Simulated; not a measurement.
Cu₃Au (Cu3Au type)

```
CELL_PARAMETERS angstrom
      7.56101     0.00000     0.00000
      3.78050     3.78050     0.00000
      0.00000     0.00000     3.78050
ATOMIC_POSITIONS crystal
  Cu 0.75000 0.50000 0.50000
  Cu 0.25000 0.50000 0.50000
  Cu 0.00000 0.50000 0.00000
  Cu 0.50000 0.50000 0.00000
  Cu 0.25000 0.00000 0.50000
  Cu 0.75000 0.00000 0.50000
  Au 0.00000 0.00000 0.00000
  Au 0.50000 0.00000 0.00000
```

The atoms are displaced by Q × the pattern below (from a DFPT mode at M = (0.5, 0.5, 0.0), largest move 1; Q in Å), at fixed cell. (q is in reciprocal vectors of the primitive cell; the cell shown is doubled to hold the pattern.)

```
atom       x       y      z
----  ------  ------  -----
Cu1    1.000   0.000  0.000
Cu2   -1.000   0.000  0.000
Cu5    0.000  -1.000  0.000
Cu6    0.000   1.000  0.000
```

Atoms not listed stay in place.

These are PBE (plane waves to 420 eV, PAW, scalar-relativistic) values and carry that method's errors. k mesh 12×12×12 (Γ-centred), Fermi-Dirac smearing 0.05 eV. Energies are smeared free energies. With partly filled bands, energies and forces of such displacements shift with the k mesh and the smearing. Cu3Au is run without spin polarisation. Cu3Au was relaxed with its symmetry unable to fall. Spin-orbit coupling is left out, though Au is heavy. ΔE is measured from the undisplaced structure. The last digit holds for this mesh only.

| Q (Å) | ΔE (meV/cell) |
|---|---|
| -0.1000 | 30.10 |
| -0.0833 | 20.88 |
| -0.0667 | 13.35 |
| -0.0500 | 7.51 |
| -0.0333 | withheld |
| -0.0167 | 0.83 |
| 0.0000 | 0.00 |
| 0.0167 | 0.83 |
| 0.0333 | withheld |
| 0.0500 | 7.51 |
| 0.0667 | 13.35 |
| 0.0833 | 20.88 |
| 0.1000 | 30.10 |

Problem. Fit an even polynomial form (powers 2, 4) to the given rows and predict ΔE at Q = 0.0333.

Solution. Least squares on the 11 given rows: ΔE = (2999)·Q² + (1114)·Q⁴, in meV/cell with Q in Å; root-mean-square residual 0.010 meV/cell. At 0.0333 the fit gives 3.33 meV/cell; the calculation gives 3.33 meV/cell, the same to the digits shown. The quadratic term alone would give 3.33 meV/cell.

(For displaced atoms, the force is minus the slope of the energy, and its curvature is a force constant, which sets phonon frequencies.)
